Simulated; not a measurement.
Relaxed InI (space group Cmcm):

```
CELL_PARAMETERS angstrom
      2.43901    -6.44160     0.00000
      2.43901     6.44160     0.00000
      0.00000     0.00000     4.81725
ATOMIC_POSITIONS crystal
  In 0.39661 0.60339 0.75000
  In 0.60339 0.39661 0.25000
  I  0.14677 0.85323 0.75000
  I  0.85323 0.14677 0.25000
```

Two-dimensional scan of atom 2 (In, nearest neighbour I at 3.219 Å; its periodic images, 4.8 Å or more away, move with it): u runs along (1.000, 0.000, 0.000), v along (0.000, 1.000, 0.000) (Cartesian). Cell and other atoms are fixed.

Computed with r2SCAN (plane waves to 500 eV, PAW, scalar-relativistic). k mesh 6×6×6 (Γ-centred), Fermi-Dirac smearing 0.05 eV. The energy includes the smearing's −TS. InI was relaxed with its symmetry unable to fall. Spin-orbit coupling is left out, though I is heavy.

Changes of ΔE (eV/cell) from the point u = 0.000 Å, v = 0.000 Å when one coordinate moves alone (two changes are said to add if the coupling is within 5 % of the smaller one, nearly so within 20 %):

```tsv
point	change
u = 0.000 Å, v = -0.480 Å	0.3136
u = 0.000 Å, v = -0.320 Å	0.1082
u = 0.000 Å, v = -0.160 Å	0.0212
u = -0.480 Å, v = 0.000 Å	0.0558
u = -0.320 Å, v = 0.000 Å	0.0185
u = -0.160 Å, v = 0.000 Å	0.0036
u = 0.160 Å, v = 0.000 Å	0.0036
u = 0.320 Å, v = 0.000 Å	0.0185
u = 0.480 Å, v = 0.000 Å	0.0558
u = 0.000 Å, v = 0.160 Å	0.0145
u = 0.000 Å, v = 0.320 Å	0.0511
u = 0.000 Å, v = 0.480 Å	0.1076
```

Problem. What is the change at u = 0.480 Å, v = 0.160 Å, where both move, and how far is it from the sum?

Solution. The sum of the single changes is 0.0558 + (0.0145) = 0.0703; the calculation gives 0.0497, so the coupling contributes -0.0206 (over 20 % of the smaller single change, not additive).

Problem. Do the two effects add at u = -0.480 Å, v = 0.480 Å? Give the computed change.

Solution. The sum of the single changes is 0.0558 + (0.1076) = 0.1634; the calculation gives 0.1018, so the coupling contributes -0.0616 (over 20 % of the smaller single change, not additive).

(For displaced atoms, the force is minus the slope of the energy, and its curvature is a force constant, which sets phonon frequencies.)
